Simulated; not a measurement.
# Is this BW3 stable against decomposition?

Method: DFT PBE, scalar-relativistic, plane waves, PAW. Settings: cutoff 420 eV, Γ-centred meshes spaced at most about 0.3 Å⁻¹, and about 0.25 Å⁻¹ or finer for metals (2π included), Gaussian smearing. No spin polarisation.

Formation energies are uncorrected and refer to the elements' standard structures at the same level.

All energies are static (0 K, no zero-point motion). Spin–orbit coupling, which can matter for W, is left out.

The competitors are the elements and 5 reference phases of this chemical system (from databases or known types: B2W, B4W, B5W2, BW, BW2), relaxed at the same level; other known phases may be missing.

The candidate was reached from: Fe3Pt type (P4/mmm).

```
B W
1.0
     4.08757    0.00000    0.00000
     0.00000    4.08757    0.00000
     0.00000    0.00000    3.36198
B W
1 3
Direct
  0.50000 0.50000 0.50000
  0.00000 0.00000 0.50000
  0.00000 0.50000 0.00000
  0.50000 0.00000 0.00000
```

Q: Is it stable, and against what?

A: Not stable. Its formation energy is 0.598 eV/atom. The lowest competing mixture at this composition is this:

```
phase       space group   source  share of atoms  ΔE_f (eV/atom)
    W                 -  element          0.2500           0.000
  BW2  I4/mcm (No. 140)      COD          0.7500          -0.263
```

The mixture lies at -0.197 eV/atom, and the candidate lies 0.79 eV/atom above it. The candidate matches no cell in the subsets of the Crystallography Open Database and the Materials Project at hand. The margin is far too high for a likely synthesis.
